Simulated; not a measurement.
**135Ba nuclear quadrupole resonance in Ba₂Mg₃Al**

Cell: a measured structure from the Crystallography Open Database (COD), ions relaxed with PBE at fixed cell.

Space group P6_3/mmc (No. 194); a = 6.2889, c = 20.6050 Å, γ = 120.00°.

| site | Wyckoff | site symmetry | x | y | z |
| --- | --- | --- | --- | --- | --- |
| Ba1 | 4e | 3m. | 0.0000 | 0.0000 | 0.4001 |
| Ba5 | 4f | 3m. | 0.3333 | 0.6667 | 0.3463 |
| Mg9 | 6h | mm2 | 0.3459 | 0.1729 | 0.2500 |
| Mg15 | 6g | .2/m. | 0.0000 | 0.5000 | 0.5000 |
| Al | 4f | 3m. | 0.3333 | 0.6667 | 0.6271 |

One atom of each set is listed.

The numbers come from a DFT calculation (r2SCAN, plane waves and PAW, scalar-relativistic, 500 eV cutoff, Γ-centred 6×6×2 k-points, Fermi–Dirac smearing 0.05 eV).

135Ba: I = 3/2, Q = 153.0 mb (year-2017 value). Static lattice, zero field.

Q: Predict the zero-field 135Ba lines of each site.

A: For I = 3/2 there is one line, ν = (|C_Q|/2)(1 + η²/3)^½.

```tsv
site	atoms	V_zz (10²¹ V/m²)	C_Q (MHz)	η	line frequencies (MHz)
Ba1	4	1.25	4.64	0.00	2.32
Ba5	4	-2.22	-8.23	0.00	4.11
```

Q: And for 137Ba (I = 3/2, Q = 236.0 mb) on Ba5?

A: C_Q scales with Q to -12.7 MHz, with lines at 6.34 MHz.

An axis of threefold or higher order runs through Ba1 and Ba5, so V_zz lies along it and η is zero.

With no gap above 0.1 eV, as in a metal, the gradients can converge slowly in k. Without spin–orbit coupling (the program notes it for Ba) the gradients can shift by some per cent, and by up to a factor of two, as the program warns.

The run behind this (24 atoms in its input) took 41 s of wall time on 2 threads of AMD EPYC 9R45 (Zen 5), with a peak memory of 3.4 GiB. Launch command: `dft run input.yaml --threads 2 --pin off --max-ram 5120MiB --backend cpu --events-out ev --progress --plain --runs-dir out`. The host was shared with other jobs. The program was a development build.
